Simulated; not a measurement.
TiPbO₃ (cubic perovskite)

```xyz
5
Lattice="3.9665 0.0000 0.0000 0.0000 3.9665 0.0000 0.0000 0.0000 3.9665" Properties=species:S:1:pos:R:3 pbc="T T T"
Pb     0.0000     0.0000     0.0000
Ti     1.9832     1.9832     1.9832
O      0.0000     1.9832     1.9832
O      1.9832     1.9832     0.0000
O      1.9832     0.0000     1.9832
```

In each cell atom 3 (O, nearest neighbour Ti at 1.983 Å; its periodic images, 4.0 Å or more away, move with it) moves by s·(0.577, 0.577, 0.577) (along Cartesian [111]), the rest being held.

Calculation: PBE (plane waves to 420 eV, PAW, scalar-relativistic). k mesh 7×7×7 (Γ-centred), Fermi-Dirac smearing 0.05 eV. The energy includes the smearing's −TS. Spin-orbit coupling is left out, though Pb is heavy. This is a high-temperature form of TiPbO3. TiPbO3 is run without spin polarisation. TiPbO3 was relaxed with its symmetry unable to fall. The zero of ΔE is the undisplaced structure.

Successive frames, forces in eV/Å:

```json
[
 {"frame": "s = 0.000 Å", "ΔE (meV/cell)": "0", "F on Pb1": "(0.000, 0.000, 0.000)", "F on Ti2": "(0.000, 0.000, 0.000)", "F on O3": "(0.000, 0.000, 0.000)", "F on O4": "(0.000, 0.000, 0.000)", "F on O5": "(0.000, 0.000, 0.000)"},
 {"frame": "s = -0.118 Å", "ΔE (meV/cell)": "33", "F on Pb1": "(-0.048, 0.072, 0.072)", "F on Ti2": "(0.160, 0.008, 0.008)", "F on O3": "(0.525, 0.227, 0.227)", "F on O4": "(-0.318, 0.012, -0.319)", "F on O5": "(-0.318, -0.319, 0.012)"},
 {"frame": "s = -0.236 Å", "ΔE (meV/cell)": "137", "F on Pb1": "(-0.088, 0.119, 0.119)", "F on Ti2": "(0.161, 0.026, 0.026)", "F on O3": "(1.182, 0.463, 0.463)", "F on O4": "(-0.627, 0.026, -0.634)", "F on O5": "(-0.627, -0.634, 0.026)"}
]
```

What are the energy and the forces in the next frame, s = -0.354 Å?

ΔE (meV/cell) = 326.

| atom | Fx | Fy | Fz |
|---|---|---|---|
| Pb1 | -0.111 | 0.117 | 0.117 |
| Ti2 | -0.093 | 0.071 | 0.071 |
| O3 | 2.058 | 0.713 | 0.713 |
| O4 | -0.927 | 0.043 | -0.945 |
| O5 | -0.927 | -0.945 | 0.043 |

(For displaced atoms, the force is minus the slope of the energy, and its curvature is a force constant, which sets phonon frequencies.)
